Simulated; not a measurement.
## Structures of IrAu₂: which is lowest?

Plane-wave DFT with scalar-relativistic PAW potentials, cutoff 420 eV, Γ-centred meshes chosen by cell and gap, Gaussian smearing with energies taken to zero width. Every cell was relaxed (cell and atoms) in a run of its own, within the symmetry of its start. Functional: PBE.

Relaxed structures (starts from databases or built by putting these elements on another compound's sites):
A. Fd-3m, 6 atoms in the computed cell, a = 7.535 Å; sites (symmetry × multiplicity) Ir -43m × 8, Au .-3m × 16; start: built
B. I4/mmm, 3 atoms in the computed cell, a = 2.812 Å, c = 12.687 Å; sites (symmetry × multiplicity) Ir 4/mmm × 2, Au 4mm × 4; start: built

Problem. Rank them by energy. Could pressure change the order?

Solution.
| structure | group | E − E(lowest) (meV/atom) | V (Å³/atom) | gap on mesh (eV) |
| --- | --- | --- | --- | --- |
| B | I4/mmm | 0.0 | 16.72 | 0.00 |
| A | Fd-3m | 530 | 17.82 | 0.00 |

B is lowest, 530 meV/atom under A. The lowest is also the densest of these, so pressure wouldn't bring one of the others in at first order. Other structures may lie lower than all of these, and vibrations aren't counted.

Spin-orbit coupling is left out, which matters for the bands of heavy elements.

Timing: of two timed runs behind this (PBE cell relaxation; inputs of 3 to 6 atoms), the shorter took 78 s of wall time and the longer 2.8 min, on one thread of Arm Neoverse V1 (where recorded). Launch command of the longer: `dft run input.yaml --threads 1 --pin off --max-ram 1331MiB --backend cpu --events-out ev --progress --plain --runs-dir out`. Some hosts were shared, and the program was a development build.
